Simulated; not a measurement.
A starting guess for HfO2:

```xyz
6
Lattice="3.5874 0.0000 0.0000 0.0000 3.5874 0.0000 0.0000 0.0000 5.1619" Properties=species:S:1:pos:R:3 pbc="T T T"
Hf     0.0000     0.0000     0.0000
Hf     1.7937     1.7937     2.5809
O      0.0000     1.7937     1.0494
O      0.0000     1.7937     3.6304
O      1.7937     0.0000     1.5315
O      1.7937     0.0000     4.1125
```

**Question.** What pressure and largest force component does r²SCAN in a plane-wave PAW code find here?

**Answer.** -1.5 GPa and 0.14 eV/Å.

**Question.** Cell and atoms are relaxed under the start's symmetry. What changes?

**Answer.** The volume grows by 0.2 % and the energy changes by -2 meV/atom; space group P4_2/nmc. Structure at the end of this first relaxation, on a coarse k-mesh:
```xyz
6
Lattice="3.5767 0.0000 0.0000 0.0000 3.5767 0.0000 0.0000 0.0000 5.2031" Properties=species:S:1:pos:R:3 pbc="T T T"
Hf     0.0000     0.0000     0.0000
Hf     1.7883     1.7883     2.6016
O      0.0000     1.7883     1.0206
O      0.0000     1.7883     3.6222
O      1.7883     0.0000     1.5810
O      1.7883     0.0000     4.1825
```

This is a known high-temperature phase of the composition, computed here at zero pressure and temperature. Symmetry was held in the r²SCAN relaxation; whether a distortion lowers the energy is not shown. No spin polarisation was allowed. Spin–orbit coupling is left out wherever it is not named.

Potentials: the later of the program's two PAW sets.
